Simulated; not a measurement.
Mg$_{2}$Si (fluorite or antifluorite type, Fm-3m), DFT-r²SCAN with PAW potentials: ε∞ = 12.8, cell volume 63.65 Å³. Infrared-active transverse modes:

| ω_TO (cm⁻¹) | oscillator strength S_xx (e²/amu) |
|---|---|
| 284.4 | 0.7265 |

Compute the static dielectric constant.

Each mode adds (4.921e7/V) S/ω²: 6.94. So ε0 = 19.7.

What LO frequency does the Lyddane–Sachs–Teller relation give?

ω_LO = ω_TO √(ε0/ε∞) = 353 cm⁻¹.

Symmetry was held in the r²SCAN relaxation; phonons on a q-mesh show no instability.

Potentials: the later of the program's two PAW sets.
